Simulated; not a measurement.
KHgAs:
```
CELL_PARAMETERS angstrom
      4.61034     0.00000     0.00000
     -2.30517     3.99267     0.00000
      0.00000     0.00000    10.24583
ATOMIC_POSITIONS crystal
  K  0.00000 0.00000 0.50000
  K  0.00000 0.00000 0.00000
  Hg 0.66667 0.33333 0.25000
  Hg 0.33333 0.66667 0.75000
  As 0.66667 0.33333 0.75000
  As 0.33333 0.66667 0.25000
```

Relaxed with PBE.

Problem. Which orbitals make up the states near the Fermi level in DFT-PBE with PAW potentials?

Solution. Within 0.5 eV of the Fermi level: As 4p 79 %, Hg 5d 8 %, outside the projected shells 9 %. Projections are on Löwdin-orthogonalised atomic valence shells; empty p or d shells of many metals are not among them.

Problem. Tabulate the density of states.

Solution. States/eV per cell of 6 atoms, in 0.25 eV bins, energy from the Fermi level.

```
E (eV)  total  Hg 5d  As 4p  Hg 6s
------  -----  -----  -----  -----
-7.85    0.00   0.00   0.00   0.00
-7.60    3.39   3.05   0.31   0.02
-7.35   21.00  19.29   1.42   0.21
-7.10   39.61  38.86   0.60   0.05
-6.85    5.80   5.19   0.03   0.25
-6.60    9.28   7.87   0.13   0.31
-6.35    0.91   0.77   0.00   0.01
-6.10    0.00   0.00   0.00   0.00
-5.85    0.00   0.00   0.00   0.00
-5.60    0.00   0.00   0.00   0.00
-5.35    1.50   0.11   0.53   0.79
-5.10    4.03   0.32   1.44   2.02
-4.85    1.95   0.19   0.68   0.90
-4.60    1.44   0.15   0.49   0.63
-4.35    1.19   0.12   0.40   0.50
-4.10    0.98   0.10   0.32   0.40
-3.85    0.86   0.09   0.28   0.34
-3.60    0.74   0.07   0.23   0.29
-3.35    0.66   0.06   0.20   0.25
-3.10    0.57   0.05   0.17   0.22
-2.85    1.02   0.05   0.56   0.20
-2.60    2.00   0.05   1.37   0.17
-2.35    2.11   0.06   1.53   0.13
-2.10    2.68   0.08   1.94   0.17
-1.85    3.43   0.11   2.59   0.16
-1.60    4.39   0.15   3.47   0.15
-1.35    3.95   0.13   3.19   0.10
-1.10    4.44   0.15   3.76   0.01
-0.85    6.29   0.21   5.58   0.00
-0.60    2.46   0.11   2.19   0.00
-0.35    0.80   0.06   0.66   0.00
-0.10    0.52   0.04   0.42   0.00
0.15     0.20   0.01   0.14   0.01
0.40     0.32   0.02   0.20   0.04
0.65     0.44   0.02   0.25   0.07
0.90     0.63   0.02   0.33   0.12
1.15     1.29   0.03   0.55   0.30
1.40     4.00   0.07   1.20   0.88
1.65     5.54   0.05   1.07   0.67
1.90     4.38   0.04   0.96   0.54
2.15     3.33   0.03   0.72   0.38
2.40     3.27   0.02   0.75   0.40
2.65     3.82   0.02   0.87   0.54
2.90     2.13   0.01   0.63   0.32
3.15     1.67   0.01   0.55   0.28
3.40     1.35   0.01   0.32   0.14
3.65     1.38   0.00   0.17   0.05
3.90     3.08   0.02   0.21   0.11
4.15     3.28   0.02   0.22   0.11
4.40     3.68   0.02   0.24   0.12
4.65     4.75   0.02   0.23   0.10
```

Space group P6_3/mmc. The workflow started from a Materials Project entry (that database holds measured and hypothetical structures alike); the Crystallography Open Database files this formula in space group No. 194, but the cells were not matched. Its standing as an ambient phase is unchecked. The PBE relaxation kept the symmetry of its start; whether a distortion lowers the energy is not shown. A small band overlap can be real or an error of a semilocal functional. Spin–orbit coupling is left out wherever it is not named.

Potentials: the later of the program's two PAW sets.
